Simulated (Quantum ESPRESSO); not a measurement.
```
CELL_PARAMETERS angstrom
      6.17348     0.00000     0.00000
     -3.08674     5.34639     0.00000
      0.00000     0.00000     5.66592
ATOMIC_POSITIONS crystal
  Mo 0.00000 0.00000 0.50000
  Cl 0.30361 0.30361 0.26629
  Cl 0.69639 0.69639 0.73371
  Cl 0.69639 0.00000 0.26629
  Cl 0.30361 0.00000 0.73371
  Cl 0.00000 0.69639 0.26629
  Cl 0.00000 0.30361 0.73371
```
Geometry: a computed entry of the Materials Project; it was not checked against measured cells. It is MoCl6 in P-31m; whether this form has been observed was not checked. Stability against distortions was not tested. Forces on the atoms reach 0.14 eV/Å at this level. The layers lie 3.0 Å apart; this gap hangs on dispersion, and neither it nor the stacking was checked against the measured crystal. The run has no spin polarisation.

A lattice sum over point charges, one formal value an element (Mo +6, Cl -1), with no Sternheimer factor, costs far less than a self-consistent run. Taken along the main axis of each site's self-consistent tensor, it gives:

```
site                         V along that axis, point charges (a.u.)
---------------------------  ---------------------------------------
Cl (atoms 2, 3, 4, 5, 6, 7)                                    0.136
```

Task: How do the values of PBE PAW (JTH datasets; density from pw.x of a modified build of Quantum ESPRESSO, gradients reconstructed from it by a script) compare?

Result: 
| site | Vzz, PAW (a.u.) | PAW over point charges |
|---|---|---|
| Cl | 0.862 | 6.4 |
  Cores are frozen. Against all-electron runs on small test molecules, this scheme's |Vzz| missed by −3 to −9 % on Cl.
